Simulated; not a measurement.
Input file for the program:

Input:
```yaml
crystal:
  lattice:
    - [4.5244821272, 0.0, 0.0]
    - [-2.2622410636, 3.9183164611, 0.0]
    - [0.0, 0.0, 7.4261725023]
  atoms:
    - { symbol: Cd, position: [0.3333333333, 0.6666666667, 0.0004166103] }
    - { symbol: Cd, position: [0.6666666667, 0.3333333333, 0.5004166103] }
    - { symbol: Te, position: [0.3333333333, 0.6666666667, 0.3745833897] }
    - { symbol: Te, position: [0.6666666667, 0.3333333333, 0.8745833897] }
kpoints:
  mp_grid: { grid: [7, 7, 4] }
  band_path:
    path:
      - [[0.0, 0.0, 0.0], [0.5, 0.0, 0.0], [0.3333333333, 0.3333333333, 0.0], [0.0, 0.0, 0.0], [0.0, 0.0, 0.5], [0.5, 0.0, 0.5], [0.3333333333, 0.3333333333, 0.5], [0.0, 0.0, 0.5]]  # Γ-M-K-Γ-A-L-H-A
      - [[0.5, 0.0, 0.5], [0.5, 0.0, 0.0]]  # L-M
      - [[0.3333333333, 0.3333333333, 0.5], [0.3333333333, 0.3333333333, 0.0]]  # H-K
      - [VBM, CBM]
    npoints: 12
basis: { xc_grid: 2 }
hamiltonian:
  xc: lda
  pseudopotentials: { kind: paw }
scf:
  n_extra_bands: 8
  convergence: { dr2_threshold: 0.0000000001 }
  occupations: { method: fixed }
checkpoint: { write: static.run }
output:
  forces: true
  stress: true
  eigenvalues: true
  cutoff_correction: 700 eV
  dos:
    e_range: [-15.0, 12.0]
    de: 0.05
    nscf_kmesh: { grid: [11, 11, 6] }
    projected: { site_lists: { cell: [Cd, Te] } }
```

Output (shortened):

```
Pseudopotential: Cd, paw, valence charge 20
Pseudopotential: Te, paw, valence charge 16
Functional definition: SPW92
Crystal: 4 atoms, lattice volume = 131.654 Å³
Basis set: ecut = 420 eV, 2563 PW (Γ), exchange–correlation on 64×64×100 points (8 copies of the dense FFT grid, shifted against one another)
Bands: 44, of which v1, the nominal top of the filled ones, is band 36 counted from 1 (35 counted from 0)
Symmetry: 12 space group operations
Space group: P63mc (ITA 186), of the structure as read, at distance tolerance 5.1e-5 Å
k-points: 24 of 196 (time reversal used)
SCF iter   1: F=—  HF=-29891.618761 eV  |F-HF|=—  |Δ(HF+E_count)|=         —  Δρ=6.44e-3  dr2=3.97e-2  ethr=1.77e-3  ⟨swp⟩=4.9  Hψ=3342  notcnv=0  defer=144
preconditioner: auto → Resta (q_TF=auto, 2.467 Å⁻¹)
SCF iter   2: F=—  HF=-29891.606214 eV  |F-HF|=—  |Δ(HF+E_count)|=   1.25e-2  Δρ=2.60e-3  dr2=7.21e-3  ethr=5.52e-5  ⟨swp⟩=2.1  Hψ=1753  notcnv=0  defer=144
SCF iter   3: F=—  HF=-29891.604895 eV  |F-HF|=—  |Δ(HF+E_count)|=   1.32e-3  Δρ=7.96e-4  dr2=7.18e-4  ethr=1.00e-5  ⟨swp⟩=2.4  Hψ=1344  notcnv=0  defer=144
SCF iter   4: F=—  HF=-29891.604902 eV  |F-HF|=—  |Δ(HF+E_count)|=   7.44e-6  Δρ=2.00e-4  dr2=6.60e-5  ethr=9.98e-7  ⟨swp⟩=2.1  Hψ=1526  notcnv=0  defer=144
SCF iter   5: F=—  HF=-29891.604915 eV  |F-HF|=—  |Δ(HF+E_count)|=   1.31e-5  Δρ=6.13e-5  dr2=7.65e-6  ethr=9.17e-8  ⟨swp⟩=2.0  Hψ=1350  notcnv=0  defer=105
SCF iter   6: F=—  HF=-29891.604917 eV  |F-HF|=—  |Δ(HF+E_count)|=   1.84e-6  Δρ=1.49e-5  dr2=3.88e-7  ethr=1.06e-8  ⟨swp⟩=2.3  Hψ=1356  notcnv=0  defer=90
SCF iter   7: F=—  HF=-29891.604910 eV  |F-HF|=—  |Δ(HF+E_count)|=   6.95e-6  Δρ=3.39e-6  dr2=1.56e-8  ethr=5.39e-10  ⟨swp⟩=2.2  Hψ=1551  notcnv=0  defer=78
SCF iter   8: F=—  HF=-29891.604910 eV  |F-HF|=—  |Δ(HF+E_count)|=   8.08e-9  Δρ=7.23e-7  dr2=9.11e-10  ethr=2.16e-11  ⟨swp⟩=2.0  Hψ=1403  notcnv=0  defer=78
SCF iter   9: F=-29891.604910 eV  HF=-29891.604910 eV  |F-HF|=1.46e-11  |Δ(HF+E_count)|=  2.91e-10  Δρ=2.01e-7  dr2=5.64e-11  ethr=1.00e-12  ⟨swp⟩=12.8  Hψ=5731  notcnv=0
SCF 1 converged in 9 iterations: F = -29891.604910 eV  dr2 = 5.64e-11
NSCF: frozen V_eff on 28 k-points
NSCF: frozen V_eff on 28 k-points
NSCF: frozen V_eff on 9 k-points
NSCF: frozen V_eff on 3 k-points
NSCF: frozen V_eff on 3 k-points
NSCF: frozen V_eff on 3 k-points
NSCF: frozen V_eff on 3 k-points
NSCF: frozen V_eff on 3 k-points
NSCF: frozen V_eff on 3 k-points
NSCF: frozen V_eff on 124 k-points
NSCF: frozen V_eff on 64 k-points
SCF converged after 9 iterations
Free energy (F): -29891.604910 eV
Harris-Foulkes:  -29891.604910 eV  (|F-HF|=1.46e-11)
Internal energy: -29891.604910 eV  (E = F + TS)
E sigma→0 (E₀):  -29891.604910 eV
Estimated correction to a cutoff of 700 eV: -0.006582 eV
Fermi energy:    7.642334 eV
--- Per-component energies (eV) ---
  E_band       = -1572.043738
  E_kinetic    = 1375.189612
  E_local      = -10738.568916  (includes V_loc(G=0)·N_el)
  E_nonlocal   = -527.789286
  E_hartree    = 5410.487166
  E_xc         = -599.104033
  E_vxc        = -653.064691  (∫ρ·V_xc dr)
  E_paw        = -16915.388274  (= ΣΔE_a)
  E_vpaw       = -1848.784397  (= ΣTr[D̂ρ^β])
  E_aug_tail   = -0.000443  (compensation charges beyond the density's cutoff)
  E_ewald      = -7899.321196
  E_core_change = 2.890460  (= ΣΔE_core)
  E_smearing   =  0.000000  (= −TS)
  E_closure    = 0.000000  (closes the sum)
  Σ components = -29891.604910   (vs F -29891.604910, Δ=0.00e0)
  [band-id]    e_kinetic+e_local+e_nonlocal+2·e_hartree+e_vxc+e_vpaw+e_augmentation_tail = -1572.043789   (vs E_band -1572.043738, Δ=-5.10e-5)
--- Forces (eV/Å), atoms counted from 1 ---
  atom   1  Cd     0.00000000     0.00000000    -0.00001485
  atom   2  Cd     0.00000000     0.00000000    -0.00001485
  atom   3  Te     0.00000000     0.00000000     0.00001341
  atom   4  Te     0.00000000     0.00000000     0.00001341
  max |Σ_I F_I| component: 2.87e-6 eV/Å
--- Stress (GPa, compression-positive) ---
        0.000006       0.000000       0.000000
        0.000000       0.000006       0.000000
        0.000000       0.000000       0.000065
  P = ⅓ Tr σ = 0.0000 GPa (0.000 kbar)
--- Band table (eV; the first three rows and the last of 24) ---
  k-point 0: bands = ["-94.3598", "-94.3598", "-55.5015", "-55.5015", "-55.5015", "-55.5015", "-55.5015", "-55.5014", "-28.4254", "-28.4252", "-28.4229", "-28.4229", "-28.4228", "-28.4228", "-28.4135", "-28.4135", "-28.4131", "-28.4131", "-3.8512", "-3.4106", …
  k-point 1: bands = ["-94.3598", "-94.3598", "-55.5015", "-55.5015", "-55.5015", "-55.5015", "-55.5015", "-55.5014", "-28.4253", "-28.4252", "-28.4229", "-28.4229", "-28.4228", "-28.4228", "-28.4134", "-28.4134", "-28.4131", "-28.4131", "-3.7856", "-3.4726", …
  k-point 2: bands = ["-94.3598", "-94.3598", "-55.5015", "-55.5015", "-55.5015", "-55.5015", "-55.5014", "-55.5014", "-28.4253", "-28.4253", "-28.4228", "-28.4228", "-28.4228", "-28.4228", "-28.4133", "-28.4133", "-28.4133", "-28.4133", "-3.6274", "-3.6274", …
  k-point 23: bands = ["-94.3598", "-94.3598", "-55.5016", "-55.5016", "-55.5016", "-55.5016", "-55.5014", "-55.5014", "-28.4250", "-28.4250", "-28.4229", "-28.4229", "-28.4227", "-28.4227", "-28.4132", "-28.4132", "-28.4130", "-28.4130", "-3.3130", …
```

Cost: about 70 core-seconds (a rough figure) on shared cores.

Space group P6_3mc (wurtzite). The workflow started from a Materials Project entry (that database holds measured and hypothetical structures alike); the Crystallography Open Database copy checked does not list it. It is not the phase usual at ambient conditions (space group No. 216). The LDA relaxation kept the symmetry of its start; whether a distortion lowers the energy is not shown. Spin–orbit coupling is left out wherever it is not named.

Potentials: the later of the program's two PAW sets.

The program is a plane-wave DFT code.
